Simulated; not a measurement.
A run. Input:

Input:
```yaml
crystal:
  lattice:
    - [2.9639857416, 0.0, 0.0]
    - [-1.4819928708, 2.5668869487, 0.0]
    - [0.0, 0.0, 40.0]
  periodic: [true, true, false]
  atoms:
    - { symbol: N, position: [0.3333333333, 0.6666666667, 0.4125410669] }
    - { symbol: Si, position: [0.6666666667, 0.3333333333, 0.4246254425] }
    - { symbol: N, position: [0.6666666667, 0.3333333333, 0.4681776892] }
    - { symbol: Sc, position: [0.0, 0.0, 0.5] }
    - { symbol: N, position: [0.3333333333, 0.6666666667, 0.5318223108] }
    - { symbol: Si, position: [0.3333333333, 0.6666666667, 0.5753745575] }
    - { symbol: N, position: [0.6666666667, 0.3333333333, 0.5874589331] }
kpoints:
  mp_grid: { grid: [24, 24, 1] }
hamiltonian:
  xc: r2scan
  dispersion: d4
  pseudopotentials: { kind: paw }
scf:
  occupations: { method: gaussian, width: 0.05 }
relax:
  f_tol: 0.002
  max_steps: 80
  cell: { stress_2d_tol: 0.01 }
output:
  eigenvalues: true
```

Output (shortened):

```
Pseudopotential: N, paw, valence charge 5
Pseudopotential: Si, paw, valence charge 4
Pseudopotential: Sc, paw, valence charge 11
Functional definition: r2SCAN
Crystal: 7 atoms, lattice volume = 304.329 Å³
Basis set: ecut = 500 eV, 7861 PW (Γ), exchange–correlation on 96×96×1200 points (64 copies of the dense FFT grid, shifted against one another)
Bands: 27, of which v1, the nominal top of the filled ones, is band 20 counted from 1 (19 counted from 0)
Symmetry: 12 space group operations
Space group: P-3m1 (ITA 164), of the structure as read, at distance tolerance 6.7e-5 Å
k-points: 61 of 576
SCF iter   1: F=—  HF=-4965.721551 eV  |F-HF|=—  |Δ(HF+E_count)|=         —  Δρ=6.40e-3  dr2=3.80e-1  dr2_τ=5.61e-1  ethr=1.77e-3  ⟨swp⟩=13.0  Hψ=14002  notcnv=0  defer=23
preconditioner: auto → LDOS
SCF iter   2: F=—  HF=-4965.948978 eV  |F-HF|=—  |Δ(HF+E_count)|=   2.27e-1  Δρ=1.21e-2  dr2=1.71e0  dr2_τ=5.18e-2  ethr=9.74e-4  ⟨swp⟩=5.1  Hψ=4981  notcnv=0  defer=131  recentre
SCF iter   3: F=—  HF=-4965.868528 eV  |F-HF|=—  |Δ(HF+E_count)|=   8.05e-2  Δρ=3.62e-3  dr2=1.31e-1  dr2_τ=9.55e-4  ethr=9.74e-4  ⟨swp⟩=4.2  Hψ=3786  notcnv=0  defer=127
SCF iter   4: F=—  HF=-4965.844394 eV  |F-HF|=—  |Δ(HF+E_count)|=   2.41e-2  Δρ=1.11e-3  dr2=3.81e-3  dr2_τ=3.07e-4  ethr=3.36e-4  ⟨swp⟩=4.1  Hψ=3281  notcnv=0  defer=127
SCF iter   5: F=—  HF=-4965.844665 eV  |F-HF|=—  |Δ(HF+E_count)|=   2.71e-4  Δρ=5.02e-4  dr2=1.95e-3  dr2_τ=2.31e-5  ethr=9.77e-6  ⟨swp⟩=3.6  Hψ=4132  notcnv=0  defer=118
SCF iter   6: F=—  HF=-4965.844491 eV  |F-HF|=—  |Δ(HF+E_count)|=   1.74e-4  Δρ=3.50e-4  dr2=6.33e-4  dr2_τ=3.66e-5  ethr=4.99e-6  ⟨swp⟩=3.0  Hψ=2765  notcnv=0  defer=118
SCF iter   7: F=—  HF=-4965.844367 eV  |F-HF|=—  |Δ(HF+E_count)|=   1.24e-4  Δρ=1.08e-4  dr2=1.22e-4  dr2_τ=1.20e-6  ethr=1.62e-6  ⟨swp⟩=3.0  Hψ=2843  notcnv=0  defer=118
SCF iter   8: F=—  HF=-4965.844349 eV  |F-HF|=—  |Δ(HF+E_count)|=   1.81e-5  Δρ=2.57e-5  dr2=6.11e-6  dr2_τ=1.18e-7  ethr=3.14e-7  ⟨swp⟩=3.2  Hψ=2789  notcnv=0  defer=118
SCF iter  10: F=-4965.844214 eV  HF=-4965.844214 eV  |F-HF|=3.10e-9  |Δ(HF+E_count)|=   7.02e-8  Δρ=1.66e-6  dr2=1.50e-8  dr2_τ=1.11e-9  ethr=2.56e-10  ⟨swp⟩=23.4  Hψ=12620  notcnv=0
SCF 1 converged in 10 iterations: F = -4965.844214 eV  dr2 = 1.50e-8
relax step   1: F+E_penalty+E_count = -4965.84421384 eV  Δ(F+E_penalty+E_count) = +0.000e0 eV  max|allowed force component| = 1.605e-2 eV/Å  Δτ_max = 0.0000 Å  P = -0.100 N/m  Ω = 304.329 Å³  fix = [c, alpha, beta]  reactions: c  0.000 N/m  (10 SCF iters, dr2 …
Crystal: 7 atoms, lattice volume = 304.273 Å³
iter 1 solved again at ethr=6.69e-9 eV; its pass at ethr=3.10e-3 eV (dr2=2.61e-6 eV) is discarded
SCF iter   1: F=—  HF=-4965.844228 eV  |F-HF|=—  |Δ(HF+E_count)|=         —  Δρ=2.61e-5  dr2=2.59e-6  dr2_τ=3.48e-6  ethr=6.69e-9  ⟨swp⟩=3.5  Hψ=12238  notcnv=0
preconditioner: auto → LDOS
SCF iter   2: F=—  HF=-4965.844229 eV  |F-HF|=—  |Δ(HF+E_count)|=   1.46e-6  Δρ=2.16e-5  dr2=2.06e-6  dr2_τ=1.26e-7  ethr=6.64e-9  ⟨swp⟩=2.0  Hψ=2590  notcnv=0
SCF iter   3: F=—  HF=-4965.844229 eV  |F-HF|=—  |Δ(HF+E_count)|=   4.32e-7  Δρ=4.00e-6  dr2=3.88e-8  dr2_τ=5.69e-9  ethr=5.29e-9  ⟨swp⟩=3.0  Hψ=3211  notcnv=0
SCF iter   4: F=-4965.844229 eV  HF=-4965.844229 eV  |F-HF|=8.05e-10  |Δ(HF+E_count)|=   1.48e-8  Δρ=1.06e-6  dr2=4.00e-9  dr2_τ=6.51e-10  ethr=4.13e-11  ⟨swp⟩=11.6  Hψ=10360  notcnv=0
SCF 2 converged in 4 iterations: F = -4965.844229 eV  dr2 = 4.00e-9
relax step   2: F+E_penalty+E_count = -4965.84422871 eV  Δ(F+E_penalty+E_count) = -1.487e-5 eV  max|allowed force component| = 1.007e-2 eV/Å  Δτ_max = 0.0002 Å  P = -0.044 N/m  Ω = 304.273 Å³  energy of the carried Pulay correction = +5.224e-6 eV  fix = [c, …
Crystal: 7 atoms, lattice volume = 304.237 Å³
iter 1 solved again at ethr=1.23e-8 eV; its pass at ethr=3.10e-3 eV (dr2=4.78e-6 eV) is discarded
SCF iter   1: F=—  HF=-4965.844236 eV  |F-HF|=—  |Δ(HF+E_count)|=         —  Δρ=2.15e-5  dr2=4.76e-6  dr2_τ=7.62e-7  ethr=1.23e-8  ⟨swp⟩=2.9  Hψ=11498  notcnv=0
preconditioner: auto → LDOS
SCF iter   2: F=—  HF=-4965.844236 eV  |F-HF|=—  |Δ(HF+E_count)|=   3.16e-7  Δρ=2.31e-5  dr2=4.04e-6  dr2_τ=1.33e-7  ethr=1.22e-8  ⟨swp⟩=2.5  Hψ=2831  notcnv=0
SCF iter   3: F=—  HF=-4965.844236 eV  |F-HF|=—  |Δ(HF+E_count)|=   7.47e-7  Δρ=2.95e-6  dr2=2.09e-8  dr2_τ=4.32e-9  ethr=1.04e-8  ⟨swp⟩=3.3  Hψ=3033  notcnv=0
SCF iter   4: F=-4965.844236 eV  HF=-4965.844236 eV  |F-HF|=1.22e-9  |Δ(HF+E_count)|=   2.36e-8  Δρ=1.35e-6  dr2=4.88e-9  dr2_τ=1.05e-9  ethr=1.62e-11  ⟨swp⟩=12.3  Hψ=11353  notcnv=0
SCF 3 converged in 4 iterations: F = -4965.844236 eV  dr2 = 4.88e-9
relax step   3: F+E_penalty+E_count = -4965.84423572 eV  Δ(F+E_penalty+E_count) = -7.009e-6 eV  max|allowed force component| = 5.253e-4 eV/Å  Δτ_max = 0.0002 Å  P = +0.000 N/m  Ω = 304.237 Å³  energy of the carried Pulay correction = +8.579e-6 eV  fix = [c, …
Crystal: 7 atoms, lattice volume = 304.237 Å³
iter 1 solved again at ethr=2.60e-7 eV; its pass at ethr=3.10e-3 eV (dr2=1.01e-4 eV) is discarded
SCF iter   1: F=—  HF=-4965.844367 eV  |F-HF|=—  |Δ(HF+E_count)|=         —  Δρ=1.78e-6  dr2=9.84e-9  dr2_τ=1.90e-9  ethr=2.60e-7  ⟨swp⟩=6.5  Hψ=22149  notcnv=0
preconditioner: auto → LDOS
SCF iter   2: F=—  HF=-4965.844226 eV  |F-HF|=—  |Δ(HF+E_count)|=   1.41e-4  Δρ=2.30e-6  dr2=1.99e-8  dr2_τ=1.61e-9  ethr=2.52e-11  ⟨swp⟩=6.0  Hψ=6542  notcnv=0
SCF iter   3: F=—  HF=-4965.844226 eV  |F-HF|=—  |Δ(HF+E_count)|=   4.00e-9  Δρ=5.42e-7  dr2=6.40e-10  dr2_τ=5.66e-11  ethr=2.52e-11  ⟨swp⟩=2.5  Hψ=2789  notcnv=0
SCF iter   4: F=—  HF=-4965.844226 eV  |F-HF|=—  |Δ(HF+E_count)|=  4.30e-10  Δρ=2.32e-7  dr2=1.43e-10  dr2_τ=1.31e-11  ethr=1.64e-12  ⟨swp⟩=3.1  Hψ=3391  notcnv=0
SCF iter   5: F=—  HF=-4965.844226 eV  |F-HF|=—  |Δ(HF+E_count)|=  1.54e-10  Δρ=6.44e-8  dr2=2.41e-11  dr2_τ=1.34e-12  ethr=3.68e-13 (applied; sched 1.00e-12)  ⟨swp⟩=3.1  Hψ=3412  notcnv=0
SCF iter   6: F=-4965.844226 eV  HF=-4965.844226 eV  |F-HF|=2.91e-11  |Δ(HF+E_count)|=  6.91e-10  Δρ=8.55e-9  dr2=1.26e-13  dr2_τ=3.03e-14  ethr=1.00e-12  ⟨swp⟩=11.5  Hψ=13329  notcnv=0
SCF 4 converged in 6 iterations: F = -4965.844226 eV  dr2 = 1.26e-13
relax step   4: F+E_penalty+E_count = -4965.84422605 eV  Δ(F+E_penalty+E_count) = +9.676e-6 eV  max|allowed force component| = 5.718e-4 eV/Å  Δτ_max = 0.0000 Å  P = +0.000 N/m  Ω = 304.237 Å³  fix = [c, alpha, beta]  reactions: c +0.000 N/m  stress off target …
basis re-selected at this cell: Δ(F+E_penalty+E_count) = +9.676e-6 eV, ΔP =  0.000 N/m vs the last step
the relaxation is at rest under the 12 symmetry operations that the run kept from its start: a minimum is not shown …
SCF converged after 6 iterations
Free energy (F): -4965.844226 eV
Harris-Foulkes:  -4965.844226 eV  (|F-HF|=2.91e-11)
Internal energy: -4965.842779 eV  (E = F + TS)
E sigma→0 (E₀):  -4965.843503 eV
Entropy (-TS):   -0.001447 eV (-0.207 meV/atom)
Fermi energy:    -7.158161 eV
--- Per-component energies (eV) ---
  E_band       = -729.818630
  E_kinetic    = 887.868210
  E_local      = -133117.393860  (includes V_loc(G=0)·N_el)
  E_nonlocal   = 305.655803
  E_hartree    = 65977.393765
  E_xc         = -448.392953
  E_vxc        = -590.224263  (∫ρ·V_xc dr)
  E_paw        = -2518.514751  (= ΣΔE_a)
  E_vpaw       = -204.787969  (= ΣTr[D̂ρ^β])
  E_aug_tail   = 0.000088  (compensation charges beyond the density's cutoff)
  E_vtau       = 34.275808  (kinetic-family band-sum trace: ∫τ·v_τ [+ j·A + Jᵃ·Aᵃ] dr)
  E_ewald      = 63948.712520
  E_disp       = -0.661985  (pairwise vdW)
  E_core_change = -0.509616  (= ΣΔE_core)
  E_smearing   = -0.001447  (= −TS)
  E_closure    =  0.000000  (closes the sum)
  Σ components = -4965.844226   (vs F -4965.844226, Δ=0.00e0)
  [band-id]    e_kinetic+e_local+e_nonlocal+2·e_hartree+e_vxc+e_vpaw+e_augmentation_tail+e_vtau = -729.818653   (vs E_band -729.818630, Δ=-2.29e-5)
--- Forces (eV/Å), atoms counted from 1 ---
  atom   1  N      0.00000000     0.00000000     0.00033310
  atom   2  Si     0.00000000     0.00000000    -0.00022999
  atom   3  N      0.00000000     0.00000000    -0.00057183
  atom   4  Sc     0.00000000     0.00000000     0.00000000
  atom   5  N      0.00000000     0.00000000     0.00057183
  atom   6  Si     0.00000000     0.00000000     0.00022999
  atom   7  N      0.00000000     0.00000000    -0.00033310
  max |Σ_I F_I| component: 1.62e-17 eV/Å
--- 2D stress c σ (N/m, compression-positive) ---
        0.000446       0.000000       0.000000
        0.000000       0.000446       0.000000
        0.000000       0.000000       0.000000
  P = ½ c Tr σ = 0.0004 N/m
--- Band table (eV; the first three rows and the last of 61) ---
  k-point 0: bands = ["-56.0301", "-33.8784", "-33.3731", "-33.3731", "-24.8739", "-24.7940", "-21.7644", "-20.8529", "-13.0982", "-11.5046", "-9.5539", "-9.5539", "-9.5306", "-9.5306", "-8.9798", "-8.1321", "-8.1321", "-7.9797", "-6.2987", "-6.2987", …
  k-point 1: bands = ["-56.0276", "-33.8735", "-33.3912", "-33.3765", "-24.8461", "-24.7677", "-21.7417", "-20.8511", "-13.0696", "-11.5167", "-9.7025", "-9.6940", "-9.5846", "-9.5610", "-8.9288", "-8.2108", "-8.1225", "-7.8850", "-6.4007", "-6.3262", …
  k-point 2: bands = ["-56.0203", "-33.8593", "-33.4439", "-33.3865", "-24.7634", "-24.6894", "-21.6752", "-20.8461", "-12.9876", "-11.5546", "-10.0946", "-10.0897", "-9.6721", "-9.6482", "-8.8537", "-8.2930", "-8.0967", "-7.7847", "-6.6771", "-6.4032", …
  k-point 60: bands = ["-55.8636", "-34.0452", "-34.0452", "-33.5467", "-22.0571", "-22.0571", "-20.8616", "-20.8616", "-14.5175", "-14.5175", "-13.7590", "-13.7192", "-10.4244", "-10.4244", "-10.2442", "-10.2442", "-9.3614", "-8.2944", "-7.5992", "-7.5992", …
  ° read free of the cell's end (the report's vacuum.weakly_bound_levels)
--- Relaxed structure (3 steps of the walk, 3 accepted, 1 SCFs on fresh bases) ---
  F+E_penalty+E_count = -4965.84422605 eV   max|allowed force component| = 5.718e-4 eV/Å   (the final SCF, on the basis selected at the relaxed cell)
  cell:  # Å, volume = 304.2368 Å³
    - [2.9635386065651215, 0.0, -8.440615525150433e-86]
    - [-1.4817693032825607, 2.566499718381332, 4.8189668032205235e-84]
    - [-1.1390898959671708e-84, 7.443668258210039e-83, 40.0]
  atoms:
    - { symbol: N, position: [0.33333333333333337, 0.6666666666666667, 0.41253501215104116] }
    - { symbol: Si, position: [0.6666666666666667, 0.33333333333333337, 0.4246143713149495] }
    - { symbol: N, position: [0.6666666666666667, 0.33333333333333337, 0.46817814687125375] }
    - { symbol: Sc, position: [0.0, 0.0, 0.5] }
    - { symbol: N, position: [0.33333333333333337, 0.6666666666666667, 0.5318218531287463] }
    - { symbol: Si, position: [0.33333333333333337, 0.6666666666666667, 0.5753856286850505] }
    - { symbol: N, position: [0.6666666666666667, 0.33333333333333337, 0.5874649878489587] }
```

Cost: roughly 6 core-minutes on shared cores.

The layer was typed in or built on a layer type; whether it exists free-standing was not checked. The cell was relaxed with r²SCAN+D4 under the symmetry of its start; its stability against distortions is not shown here. The run is not spin-polarised.

Potentials: the later of the program's two PAW sets.

The program is a plane-wave DFT code.
